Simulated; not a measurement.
Ga$_{2}$O$_{3}$ in space group C2/m (No. 12; Pearson symbol mS20) at seven volumes, PBEsol (plane waves, PAW), shape and atoms relaxed at each. One row is withheld.

| V (Å³/atom) | P (GPa) | gap on the k-mesh (eV) |
|---|---|---|
| 9.609 | 16.69 | 2.91 |
| 9.926 | 11.50 | 2.72 |
| 10.243 | 5.41 | 2.47 |
| 10.560 | 0.00 | 2.23 |
| 10.877 | -4.70 | 2.01 |
| 11.193 | -8.75 | 1.79 |
| 11.510 | ? | ? |

Task: Fit the shown pressures and predict the withheld one.

Result: P = (3/2)B₀(x^(7/2) − x^(5/2))[1 + (3/4)(B′ − 4)(x − 1)] with x = (V₀/V)^(2/3). Least squares on the six rows gives V₀ = 10.577 Å³/atom, B₀ = 166 GPa, B′ = 1.53. At V = 11.510, x = 0.9452 and P = -13.05 GPa. The run itself gave -12.20 GPa. The most compressed row is off the smooth trend: there the cell changes shape, with a much shorter a axis and a longer c axis than in the next row, which softens it. One equation of state doesn't fit across this change, so the low B′ is no property of the uncompressed structure, and the extrapolation suffers.

Task: Do the same for the gap.

Result: A parabola in y = ln(V/V₀) gives E_g = 2.23 + (-7.6)y + (-5)y² eV; at y = 0.0845 that is 1.55 eV. The run gave 1.58 eV.

Symmetry was held in the PBEsol relaxation. Scalar-relativistic: spin–orbit coupling is off unless named, which matters more the heavier the elements.

Potentials: the earlier of the program's two PAW sets. The files were generated under PBE; for other functionals the program regenerates the frozen cores, and for LDA and PBEsol the local potential too.
